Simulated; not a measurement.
In started on a Si site next to In started on a Si site in 4H-SiC, 96 atoms, charge 0

Method: DFT, PBEsol, PAW, plane waves.

Command:

```sh
dft run in.yaml --threads 4 --pin off --max-ram 61750MiB --runs-dir r --events-out ev --progress --plain --backend cuda --devices 0, --max-vram 37GiB
```

The input less its lattice and atoms:

```yaml
crystal:
  symmetry: { detect: false }
kpoints:
  mp_grid: { grid: [1, 1, 1], shift: [0.25, 0.25, 0.25] }
hamiltonian:
  xc: pbesol
scf:
  occupations: { method: fermi_dirac, width: 0.01 }
relax:
  f_tol: 0.03
  max_steps: 80
  escape_saddle: false
  adjacent_minimum: "off"
output:
  forces: true
  eigenvalues: true
  populations: true
  write_density: true
  write_potential: true
  elf: true
  volumetric_format: npy
```

Start:

```
Si In C
1.0
     9.23420    0.00000    0.00000
     0.00000   10.66274    0.00000
     0.00000    0.00000   10.07595
Si In C
46 2 48
Direct
  0.00390 0.00099 0.49889
  0.33347 0.99657 0.50190
  0.99831 0.50265 0.50348
  0.66714 0.99998 0.50191
  0.49993 0.25001 0.49986
  0.16590 0.74815 0.50422
  0.83318 0.24782 0.49571
  0.66180 0.50012 0.50070
  0.50075 0.74734 0.49945
  0.83184 0.75155 0.50120
  0.00099 0.16695 0.24732
  0.33648 0.17140 0.24798
  0.16858 0.41445 0.24955
  0.00092 0.66522 0.25090
  0.66830 0.16449 0.24972
  0.49793 0.41405 0.24954
  0.33291 0.66836 0.25227
  0.16509 0.91562 0.25006
  0.83372 0.41718 0.25116
  0.66652 0.66796 0.24885
  0.49692 0.91385 0.24929
  0.83253 0.91760 0.25033
  0.16742 0.08381 0.75072
  0.00127 0.33621 0.74947
  0.50200 0.08405 0.74875
  0.33204 0.33297 0.75019
  0.16655 0.57987 0.74784
  0.99645 0.83100 0.75134
  0.83261 0.08323 0.75033
  0.66648 0.33410 0.74950
  0.50270 0.58244 0.74958
  0.33402 0.83269 0.75368
  0.83442 0.58057 0.75309
  0.66376 0.83041 0.75171
  0.99890 0.00072 0.00256
  0.33551 0.99977 0.99825
  0.16825 0.25002 0.00236
  0.99550 0.49923 0.00051
  0.66522 0.00232 0.99889
  0.49649 0.24894 0.99913
  0.33150 0.50170 0.99761
  0.16726 0.75073 0.99968
  0.83099 0.24743 0.99904
  0.66979 0.50260 0.00023
  0.49750 0.74842 0.00039
  0.83078 0.75381 0.00012
  0.16705 0.24893 0.50064
  0.33671 0.50172 0.49977
  0.00431 0.99886 0.18542
  0.33003 0.00190 0.18649
  0.16876 0.25140 0.18724
  0.99792 0.49947 0.18467
  0.66864 0.00033 0.18764
  0.49743 0.24999 0.18844
  0.33372 0.49966 0.18356
  0.16868 0.74997 0.18507
  0.83595 0.24913 0.18793
  0.66667 0.50188 0.18873
  0.50030 0.75059 0.18720
  0.82975 0.74871 0.18970
  0.99948 0.99886 0.68692
  0.33487 0.99996 0.68764
  0.16687 0.25196 0.68532
  0.99885 0.50057 0.68793
  0.66649 0.00035 0.69084
  0.50086 0.24872 0.68384
  0.33288 0.49779 0.68588
  0.16647 0.74770 0.68968
  0.83442 0.25163 0.68583
  0.66489 0.50346 0.68599
  0.49927 0.74805 0.68531
  0.83547 0.74947 0.68842
  0.00297 0.16991 0.43628
  0.33396 0.16800 0.43527
  0.16568 0.41552 0.43645
  0.00270 0.66393 0.43785
  0.66639 0.16553 0.43783
  0.49774 0.41757 0.43652
  0.33662 0.66750 0.44079
  0.16398 0.91420 0.43507
  0.83174 0.41609 0.43655
  0.67129 0.66853 0.43948
  0.50300 0.91944 0.44104
  0.83200 0.91463 0.43767
  0.16774 0.08428 0.94011
  0.00166 0.33330 0.93923
  0.50044 0.08574 0.93972
  0.33466 0.32963 0.93647
  0.16510 0.58289 0.93433
  0.99987 0.83052 0.93979
  0.83365 0.08353 0.93558
  0.66868 0.33108 0.93688
  0.49959 0.58425 0.93950
  0.32938 0.83301 0.93640
  0.83169 0.58069 0.93769
  0.66706 0.83473 0.93858
```

Steps:

```csv
step,energy less the first (eV),largest force component (eV/Å)
start,0.000,7.828
1,-6.539,1.911
2,-7.525,0.364
3,-7.570,0.023
```

End:

```
Si In C
1.0
     9.23420    0.00000    0.00000
     0.00000   10.66274    0.00000
     0.00000    0.00000   10.07595
Si In C
46 2 48
Cartesian
  9.1946 10.6364 5.0394
  3.1031 10.6306 5.0345
  9.1881 5.3781 5.0422
  6.1701 10.6541 5.0443
  4.6717 2.6219 5.0399
  1.5040 8.0281 5.0336
  7.6909 2.6845 5.0483
  6.1765 5.3158 5.0313
  4.6342 8.0069 5.0382
  7.6620 7.9855 5.0334
  9.2038 1.7594 2.4876
  3.1185 1.7569 2.4895
  1.5000 4.4704 2.4355
  9.2237 7.1158 2.5042
  6.1692 1.7749 2.5211
  4.6528 4.4216 2.4822
  3.0729 7.1472 2.4819
  1.5339 9.7794 2.5097
  7.6959 4.4473 2.5096
  6.1512 7.1030 2.5032
  4.6243 9.7753 2.5196
  7.6886 9.7644 2.5137
  1.5371 0.8712 7.6031
  9.2302 3.5609 7.6073
  4.6149 0.8816 7.5560
  3.0932 3.5404 7.6640
  1.5298 6.2215 7.6041
  9.2247 8.8818 7.5476
  7.6947 0.8918 7.5586
  6.1575 3.5520 7.5536
  4.6281 6.2199 7.6058
  3.0737 8.8783 7.5515
  7.6888 6.2188 7.5462
  6.1518 8.8848 7.5541
  9.2251 10.6477 10.0731
  3.0799 10.6423 10.0744
  1.5377 2.6502 0.0045
  9.2090 5.3481 10.0650
  6.1570 0.0027 10.0709
  4.6345 2.6535 0.0027
  3.0869 5.3374 10.0756
  1.5250 8.0017 10.0692
  7.6867 2.6747 10.0734
  6.1665 5.3352 10.0686
  4.6247 8.0055 10.0723
  7.6874 7.9968 10.0623
  1.5652 2.6459 5.0780
  3.1139 5.3327 5.0828
  9.2223 10.6468 1.8727
  3.0826 10.6422 1.8731
  1.5387 2.6472 1.8968
  9.1997 5.3575 1.8435
  6.1585 0.0006 1.8842
  4.6440 2.6483 1.8623
  3.0927 5.3413 1.8909
  1.5219 8.0104 1.8702
  7.6846 2.6746 1.8715
  6.1705 5.3345 1.8656
  4.6273 8.0090 1.8708
  7.6853 7.9970 1.8739
  9.2294 0.0006 6.9265
  3.0735 10.6583 6.9244
  1.5451 2.6646 7.1764
  0.0036 5.3326 6.9298
  6.1577 10.6621 6.9255
  4.6151 2.6620 6.9324
  3.0789 5.3219 7.1799
  1.5322 7.9900 6.9221
  7.7054 2.6713 6.9312
  6.1498 5.3279 6.9211
  4.6138 7.9885 6.9254
  7.6833 7.9944 6.9166
  9.0467 1.6673 4.3295
  3.2878 1.6558 4.3259
  1.3482 4.5730 4.2320
  9.2069 7.1426 4.4009
  6.2112 1.7580 4.4121
  4.8196 4.3137 4.3226
  3.0673 7.3384 4.3226
  1.5224 9.8028 4.4056
  7.7074 4.4483 4.4061
  6.1406 7.0819 4.3997
  4.6509 9.7736 4.4117
  7.6749 9.7316 4.4073
  1.5359 0.8544 9.4843
  9.2196 3.5678 9.4880
  4.6147 0.8787 9.4451
  3.0981 3.5390 9.5315
  1.5210 6.2281 9.4862
  9.2225 8.8812 9.4352
  7.6947 0.8945 9.4500
  6.1544 3.5587 9.4386
  4.6397 6.2353 9.4840
  3.0756 8.8722 9.4410
  7.6842 6.2293 9.4257
  6.1565 8.8939 9.4414
```

Self-consistency was reached.

Time: 8.9 s of wall time on one NVIDIA H100 with 4 processor threads, on a host shared with other runs; peak host memory 1.4 GiB.

**Question.** How much energy did the relaxation gain, and which atom moved most?

**Answer.** 7.57 eV in 3 steps, from a start with small random displacements; atom 75 (C) moved 0.28 Å, the median atom 0.04 Å (drift of the whole cell removed).

The run had no spin, and a state with a moment may lie lower. The one k point has no symmetry partners, which can distort the end along one axis.
